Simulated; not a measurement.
Fields on a plane of hypothetical YbSi2 (fluorite)

```xyz
3
Lattice="0.0000 3.2287 3.2287 3.2287 0.0000 3.2287 3.2287 3.2287 0.0000" Properties=species:S:1:pos:R:3 pbc="T T T"
Yb     0.0000     0.0000     0.0000
Si     1.6143     1.6143     1.6143
Si     4.8430     4.8430     4.8430
```

The slice is a {100} plane (indices of the conventional cell) through the point (0.000, 0.000, 0.000) (fractional), spanned by u = [100] and v = [0 1 -1] in vectors of this cell: u (4.57 Å) and v (4.57 Å, at 90° to u). It covers one period; positions are fractions (u, v).

Atoms on it: Yb at (0.00, 0.00).

These are PBE (plane waves to 420 eV, PAW, scalar-relativistic) values and carry that method's errors. k mesh 13×13×13. Inside the PAW spheres the values are not all-electron values, and peaks at nuclei hang on which shells count as valence. The PAW data are the program's earlier set. YbSi2 is run without spin polarisation. YbSi2 was placed on the fluorite prototype; in this space group it isn't among the measured cells at hand, so it is a hypothetical phase, unless it forms under other conditions. YbSi2 was relaxed with its symmetry unable to fall. The filling of the f shell was not checked against other fillings, so treat energies with care.

```
|@@#*=-::::-::::-=*#@|
|%##+=-:::::::::-=+##|
|**+=-:::::::::::-=+*|
|+==-:::.:::::.:::-==|
|---::...........::--|
|-::::...........::::|
|::::....     ....:::|
|:::::..       ..::::|
|-::::..       ..::::|
|--:::..       ..:::-|
|-::::..       ..::::|
|:::::..       ..::::|
|::::....     ....:::|
|-::::...........::::|
|---::...........::--|
|+==-:::.:::::.:::-==|
|**+=-:::::::::::-=+*|
|%##+=-:::::::::-=+##|
|@@#*=-::::-::::-=*#@|
|@@%*+--::---::--+*%@|
```
Scale: ten equal steps from -1.83 (start of ' ') to 1.72 (end of '@'), in the order ' .:-=+*#%@'. Values: log₁₀ of the valence density in e/Å³. The map has 20 points along u (one character each, u = 0 at the left) and 20 along v (v = 0 in the bottom row). The scale is logarithmic, as a density can span decades between atoms and voids.

```
|xxxx@@@@++....--**######**--....++@@@@xx|
|xx@@@@##--....--++******++--....--##@@@@|
|@@@@##==..  ..::==++++++==::..  ..==##@@|
|**++--..      ..::------::..      ..--++|
|::....        ....::::::....        ....|
|........          ......          ......|
|------::....                  ....::----|
|****++==::..                  ..::==++**|
|####**++--::..              ..::--++**##|
|%%##**++--::..              ..::--++**##|
|####**++--::..              ..::--++**##|
|****++==::..                  ..::==++**|
|------::....                  ....::----|
|........          ......          ......|
|::....        ....::::::....        ....|
|**++--..      ..::------::..      ..--++|
|@@@@##==..  ..::==++++++==::..  ..==##@@|
|xx@@@@##--....--++******++--....--##@@@@|
|xxxx@@@@++....--**######**--....++@@@@xx|
|xxxxxx@@**::..--**##%%##**--..::**@@xxxx|
```
Scale: ten equal steps from 0.01 (start of ' ') to 0.75 (end of '@'), in the order ' .:-=+*#%@'. Values: electron localisation function (ELF). The map has 20 points along u (two characters each, u = 0 at the left) and 20 along v (v = 0 in the bottom row). Points within 0.5 Å of a nucleus are blanked (x), as the pseudised field means little there.
